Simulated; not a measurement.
Geometry optimisation: input, command and trajectory.

```yaml
crystal:
  lattice:
    - [5.1999009052, 0.0, 0.0]
    - [0.0, 3.7910637115, 2.5354644292]
    - [0.0, -3.7910637115, 2.5354644292]
  atoms:
    - { symbol: Tl, position: [0.0, 0.2859525725, 0.2859525725] }
    - { symbol: Tl, position: [0.0, 0.7859525725, 0.7859525725] }
    - { symbol: Pt, position: [0.875, 0.5833333333, 0.0833333333] }
    - { symbol: Pt, position: [0.125, 0.0833333333, 0.5833333333] }
basis:
  ecutwfc: 420
kpoints:
  mp_grid: { grid: [4, 4, 4] }
hamiltonian:
  xc: pbe
scf:
  occupations: { method: gaussian, width: 0.1 }
  lower_state_search: "off"
output:
  forces: true
  stress: true
  eigenvalues: true
relax:
  adjacent_minimum: "off"
  f_tol: 0.04
  max_steps: 70
  cell: { stress_tol: 0.4 }
```

```bash
dft run input.yaml --threads 1 --pin off --max-ram 2560MiB --backend cpu --events-out ev --progress --plain --runs-dir out
```

Level of theory: DFT PBE, scalar-relativistic, plane waves, PAW.

Of 19 frames 10 are shown, positions in Å and forces in eV/Å; the SCF threshold varies from step to step. Steps run on the plane waves of an earlier cell, with a Pulay correction in the pressure. The basis is chosen afresh for the last frame, the zero of the energies, and at times for earlier ones too; energy and pressure step there, also at an unchanged geometry. Here that happened at step 16 (-4 meV/atom, 0.3 GPa); the frames before carry an error of that size.

```xyz
4
Lattice="5.1999 0.0000 0.0000 0.0000 3.7911 2.5355 0.0000 -3.7911 2.5355" Properties=species:S:1:pos:R:3:forces:R:3 pbc="T T T" step=1 free_energy_over_end_meV_per_atom=5831.31 pressure_GPa=119.23
Tl    0.0000    0.0000    1.4500    0.0000    0.0000   -5.5572
Tl    0.0000    0.0000    3.9855    0.0000    0.0000   -5.5572
Pt    4.5499    1.8955    1.6903  -15.3708    0.0000    5.5573
Pt    0.6500   -1.8955    1.6903   15.3708    0.0000    5.5573
4
Lattice="5.2969 0.0000 0.0000 0.0000 4.1202 2.6602 0.0000 -4.1202 2.6602" Properties=species:S:1:pos:R:3:forces:R:3 pbc="T T T" step=3 free_energy_over_end_meV_per_atom=1673.21 pressure_GPa=28.47
Tl    0.0000    0.0000    1.3665    0.0000    0.0000   -2.7590
Tl    0.0000    0.0000    4.0267    0.0000    0.0000   -2.7590
Pt    4.3831    2.0601    1.9284   -4.1220    0.0000    2.7589
Pt    0.9138   -2.0601    1.9284    4.1220    0.0000    2.7589
4
Lattice="5.2904 0.0000 0.0000 0.0000 4.1873 2.8871 0.0000 -4.1873 2.8871" Properties=species:S:1:pos:R:3:forces:R:3 pbc="T T T" step=5 free_energy_over_end_meV_per_atom=691.35 pressure_GPa=0.57
Tl    0.0000    0.0000    1.1846    0.0000    0.0000   -0.5750
Tl    0.0000    0.0000    4.0716    0.0000    0.0000   -0.5750
Pt    4.1625    2.0937    2.3913   -0.2815    0.0000    0.5749
Pt    1.1279   -2.0937    2.3913    0.2815    0.0000    0.5749
4
Lattice="4.8135 0.0000 0.0000 0.0000 4.0255 3.0590 0.0000 -4.0255 3.0590" Properties=species:S:1:pos:R:3:forces:R:3 pbc="T T T" step=7 free_energy_over_end_meV_per_atom=489.85 pressure_GPa=-5.73
Tl    0.0000    0.0000    1.1234    0.0000    0.0000    0.0207
Tl    0.0000    0.0000    4.1824    0.0000    0.0000    0.0207
Pt    3.4921    2.0127    2.6654   -0.0804    0.0000   -0.0206
Pt    1.3214   -2.0127    2.6654    0.0804    0.0000   -0.0206
4
Lattice="4.3098 0.0000 0.0000 0.0000 3.8296 3.0378 0.0000 -3.8296 3.0378" Properties=species:S:1:pos:R:3:forces:R:3 pbc="T T T" step=9 free_energy_over_end_meV_per_atom=263.51 pressure_GPa=-5.73
Tl    0.0000    0.0000    1.1078    0.0000    0.0000    0.0462
Tl    0.0000    0.0000    4.1456    0.0000    0.0000    0.0462
Pt    2.8580    1.9148    2.6548   -0.4425    0.0000   -0.0462
Pt    1.4518   -1.9148    2.6548    0.4425    0.0000   -0.0462
4
Lattice="3.8238 0.0000 0.0000 0.0000 3.5800 2.9938 0.0000 -3.5800 2.9938" Properties=species:S:1:pos:R:3:forces:R:3 pbc="T T T" step=11 free_energy_over_end_meV_per_atom=66.59 pressure_GPa=1.49
Tl    0.0000    0.0000    1.0975    0.0000    0.0000    0.0412
Tl    0.0000    0.0000    4.0913    0.0000    0.0000    0.0412
Pt    2.2700    1.7900    2.6106   -0.7315    0.0000   -0.0412
Pt    1.5538   -1.7900    2.6106    0.7315    0.0000   -0.0412
4
Lattice="3.7449 0.0000 0.0000 0.0000 3.5342 3.0350 0.0000 -3.5342 3.0350" Properties=species:S:1:pos:R:3:forces:R:3 pbc="T T T" step=13 free_energy_over_end_meV_per_atom=11.96 pressure_GPa=-0.97
Tl    0.0000    0.0000    1.1211    0.0000    0.0000   -0.0009
Tl    0.0000    0.0000    4.1561    0.0000    0.0000   -0.0009
Pt    1.9440    1.7671    2.6380   -0.1035    0.0000    0.0008
Pt    1.8010   -1.7671    2.6380    0.1035    0.0000    0.0008
4
Lattice="3.7014 0.0000 0.0000 0.0000 3.6251 2.9824 0.0000 -3.6251 2.9824" Properties=species:S:1:pos:R:3:forces:R:3 pbc="T T T" step=15 free_energy_over_end_meV_per_atom=5.58 pressure_GPa=0.06
Tl    0.0000    0.0000    1.1018    0.0000    0.0000   -0.0013
Tl    0.0000    0.0000    4.0842    0.0000    0.0000   -0.0013
Pt    1.8615    1.8126    2.5921   -0.0227    0.0000    0.0013
Pt    1.8399   -1.8126    2.5921    0.0227    0.0000    0.0013
4
Lattice="3.6870 0.0000 0.0000 0.0000 3.6045 3.0098 0.0000 -3.6045 3.0098" Properties=species:S:1:pos:R:3:forces:R:3 pbc="T T T" step=17 free_energy_over_end_meV_per_atom=0.23 pressure_GPa=0.17
Tl    0.0000    0.0000    1.1113    0.0000    0.0000    0.0005
Tl    0.0000    0.0000    4.1211    0.0000    0.0000    0.0005
Pt    1.8429    1.8022    2.6165    0.0013    0.0000   -0.0005
Pt    1.8441   -1.8022    2.6165   -0.0013    0.0000   -0.0005
4
Lattice="3.6712 0.0000 0.0000 0.0000 3.6049 3.0243 0.0000 -3.6049 3.0243" Properties=species:S:1:pos:R:3:forces:R:3 pbc="T T T" step=19 free_energy_over_end_meV_per_atom=0.00 pressure_GPa=-0.03
Tl    0.0000    0.0000    1.1161    0.0000    0.0000    0.0021
Tl    0.0000    0.0000    4.1403    0.0000    0.0000    0.0021
Pt    1.8358    1.8025    2.6297   -0.0003    0.0000   -0.0021
Pt    1.8355   -1.8025    2.6297    0.0003    0.0000   -0.0021
```

The start is a random arrangement. At the end the space group is Pmmm (tolerance 0.05 Å).

Time: 110 s on 1 thread of Arm Neoverse V2, with other jobs on the host, peak memory 0.36 GiB.

The k mesh is coarse. Spin–orbit coupling is left out, which can shift energies with elements as heavy as these.